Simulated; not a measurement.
Consider the following.

Mo:
Space group P6/mmm (No. 191); a = b = 4.6219 Å, c = 2.5345 Å, α = β = 90.00°, γ = 120.00°

| atom | site | symmetry | x | y | z |
|---|---|---|---|---|---|
| Mo | 1a | 6/mmm | 0.0000 | 0.0000 | 0.0000 |
| Mo | 2d | -6m2 | 0.3333 | 0.6667 | 0.5000 |

This is the PBEsol-relaxed structure.

**Question.** All from PBEsol in a plane-wave PAW code, unless another level is named. Predict the density of states at the Fermi level.

**Answer.** 1.4 states/eV per atom (mean over ±0.08 eV).

**Question.** What about the gap with spin–orbit coupling?

**Answer.** none (metallic).

The start of the workflow was typed in or built on a structure type; neither database checked (COD, Materials Project) lists it. It is not the phase usual at ambient conditions (space group No. 229). The cell was relaxed with PBEsol under the symmetry of its start. At this level the phase is dynamically unstable (imaginary phonons). No spin polarisation was allowed. Axis ratios of metals converge slowly with the k-mesh, so a and c are less sure than the volume. Spin–orbit coupling is left out wherever it is not named.

Potentials: the earlier of the program's two PAW sets. The files were generated under PBE; for other functionals the program regenerates the frozen cores, and for LDA and PBEsol the local potential too.
